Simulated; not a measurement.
BeTe (zinc blende, space group No. 216) at seven volumes, DFT-r²SCAN with PAW potentials, scaled uniformly. One row is withheld.

| V (Å³/atom) | P (GPa) | gap on the k-mesh (eV) |
|---|---|---|
| 20.594 | ? | ? |
| 21.273 | 4.14 | 2.25 |
| 21.952 | 1.92 | 2.33 |
| 22.631 | 0.00 | 2.40 |
| 23.310 | -1.65 | 2.47 |
| 23.989 | -3.08 | 2.53 |
| 24.668 | -4.31 | 2.59 |

Task: Fit the shown pressures and predict the withheld one.

Result: P = (3/2)B₀(x^(7/2) − x^(5/2))[1 + (3/4)(B′ − 4)(x − 1)] with x = (V₀/V)^(2/3). Least squares on the six rows gives V₀ = 22.632 Å³/atom, B₀ = 59.2 GPa, B′ = 3.92. At V = 20.594, x = 1.0649 and P = 6.72 GPa. The run itself gave 6.73 GPa.

Task: Do the same for the gap.

Result: A parabola in y = ln(V/V₀) gives E_g = 2.40 + (2.3)y + (-2)y² eV; at y = -0.0944 that is 2.17 eV. The run gave 2.17 eV.

Space group F-43m (zinc blende). The r²SCAN relaxation started from a rhombohedral cell of the α-GeTe type and ended in cubic zinc blende; of distortions, only those at the zone centre were tested. The volume moved by 29 % from the start of the relaxation. Spin–orbit coupling is left out wherever it is not named.

Potentials: the later of the program's two PAW sets.
